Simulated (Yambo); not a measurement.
```xyz
3
Lattice="3.2194 0.0000 0.0000 -1.6097 2.7881 0.0000 0.0000 0.0000 16.3000" Properties=species:S:1:pos:R:3 pbc="T T T"
Se     0.0000     0.0000    -1.6815
Se     0.0000     0.0000     1.6815
Mo     0.0000     1.8587     0.0000
```

Response from Yambo on norm-conserving PBEsol (Quantum ESPRESSO, 86 Ry, without SOC) bands: 24×24×1 mesh, 51 bands, 2 Ry local-field block, 0.2 eV broadening.

Give the static in-plane polarisability without and with local fields.


```tsv
field along	α(0), independent particles (Å)	α(0), RPA with local fields (Å)	screening length 2πα (Å)
x	8.38	8.06	50.6
```
Electronic (clamped-ion) response only. PBEsol gaps are usually too small, which raises these values. Convergence of the RPA response with its 24×24×1 mesh was not tested.

Geometry strained from the cell relaxed with PBEsol, atoms relaxed again.
